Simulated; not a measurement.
**Br on an S site in LaSF, calculated**

All numbers are calculated (PBE, collinear spin where a state has unpaired electrons to hold, no spin-orbit coupling; PAW set soft_2, 420 eV, k-mesh 2×2×2), not measured.

The relaxed host crystal (Kohn–Sham gap 1.49 eV over the whole zone):

```xyz
6
Lattice="4.0567 0.0000 0.0000 0.0000 4.0567 0.0000 0.0000 0.0000 7.0244" Properties=species:S:1:pos:R:3 pbc="T T T"
La    2.0283    0.0000    1.6274
La    0.0000    2.0283    5.3969
S     2.0283    0.0000    4.5619
S     0.0000    2.0283    2.4625
F     0.0000    0.0000    0.0000
F     2.0283    2.0283    0.0000
```

Supercell of 24 atoms, rows of the matrix [[0,2,0],[-2,0,0],[1,-1,1]] times the cell vectors; Br on an S site at (0.500, 0.000, 0.649) in fractions of the cell above. Atoms are relaxed at the host's cell, from a start shaken by 0.03 Å near the defect; charged cells sit in a uniform background. The cell loses 1 of its 8 S, so this is a heavily doped crystal.

Task: How does the lattice relax around the defect, and where do the electrons go?

Result: Distances from the Br atom (Å), by shell of the perfect crystal:

```
shell      perfect crystal            charge +1             charge 0
 5 La  2.98 (2.93 to 2.99)  3.07 (3.02 to 3.08)  3.06 (3.02 to 3.07)
  4 F                 3.19                 3.18                 3.17
```

```
charge  moment of the cell (μB)  moment on Br (μB)  gap of the cell on the mesh (eV)                                carriers
    +1                     0.00               0.00                              1.59                       none in the bands
     0                     0.25               0.00                              0.00  in a band of the host or near its edge
```

On this mesh the host's own supercell has a gap of 1.49 eV.

At charge 0 a carrier lies in a band of the host or at its edge (levels aligned by the semicore states), so it isn't shown to be bound to the defect (semilocal functionals spread carriers too far and can miss a bound one), and no level is taken from that state.

No formation energy is given for the neutral state, since the neutral cell holds a carrier in a band.

No transition between neighbouring charges can be given. At the conduction band bottom the charges +1 and 0 tie once band filling is counted. Lowest charge for a Fermi level at the valence band top: +1, at mid gap: +1 (among the charges +1, 0). 

Caveats: semilocal functionals make gaps too small, which shifts levels too; small supercell, so energies and levels can be off by tenths of an eV; one random start near the defect, so other minima are possible; the program doubts the potential alignment, as is usual in cells this small.

Cost: 6 of the runs behind this took 1.9 to 64 s of wall time each (median 11 s), on 8 threads of Arm Neoverse V2. Among them: PBE single point (24 atoms), 1.9 s; PBE cell relaxation (6 atoms), 6.4 s; PBE phonon run, 22 s; PBE relaxation (2 runs, 24 atoms), 15 to 64 s each. Launch command: `dft run input.yaml --threads 8 --pin off --max-ram 14336MiB --backend cpu --events-out ev --progress --plain --runs-dir out`. The times give a sense of scale, and aren't a controlled comparison. The machines were shared, so the times are rough. The program was a development build.
